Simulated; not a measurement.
# Notes on a calculation: zincblende-structured AcSe

Method: PBE, scalar-relativistic; no spin polarisation; PAW, 600 eV, 10×10×10 k-mesh, Gaussian smearing of 0.05 eV; PAW files: the program's generated set soft_2.

The start was a prototype's sites filled with these elements, not a measured cell.

The first cell:

```
Ac Se
1.0
     0.00000    3.52526    3.52526
     3.52526    0.00000    3.52526
     3.52526    3.52526    0.00000
Ac Se
1 1
Direct
  0.00000 0.00000 0.00000
  0.25000 0.25000 0.25000
```

The runs in order:

```
run  level    k-mesh        kind  V (Å³/atom)  P (GPa)  E − E(final) (meV/atom)  gap on the mesh (eV)
  1    PBE  10×10×10  fixed cell        43.81     -0.4                      0.6                 metal
  2    PBE  10×10×10  fixed cell        43.63     -0.3                      0.2                 metal
  3    PBE  10×10×10  fixed cell        43.35      0.0                      0.0                 metal
```

Cell and atoms are those of this level's equilibrium.

The final structure (symmetry read at 0.01 Å). The structure is cubic, space group F-43m (No. 216). Conventional cell: a = 7.026 Å, b = 7.026 Å, c = 7.026 Å, α = 90.00°, β = 90.00°, γ = 90.00°. Ac (site symmetry -43m) has 4 Se at 3.04 Å as nearest neighbours. Se (site symmetry -43m) has 4 Ac at 3.04 Å as nearest neighbours. (Neighbours are counted to 15 % beyond the shortest distance.)

```
atom  site  symmetry       x       y       z
  Ac    4a      -43m  0.0000  0.0000  0.0000
  Se    4d      -43m  0.2500  0.2500  0.7500
```

At the final geometry the gap, band path included, is zero (metallic). The equation of state gives B0 = 39 GPa. Against the elements' standard states, run alike and uncorrected, the formation energy is -1.39 eV/atom. The runs in the table took roughly 1.3 core-minutes.

**What lies behind the numbers.**

With 37 valence electrons in the calculation's cell and no magnetic order, the bands, two electrons each, can't all be full or empty: band theory demands a metal. A formal count (Ac³⁺, Se²⁻) leaves 1 electron a formula unit beyond the anions' closed shells. It goes into the bands above the anion p states, which fits the metal found.

No spin–orbit coupling, a notable omission for heavy elements. Spin polarisation wasn't tried.
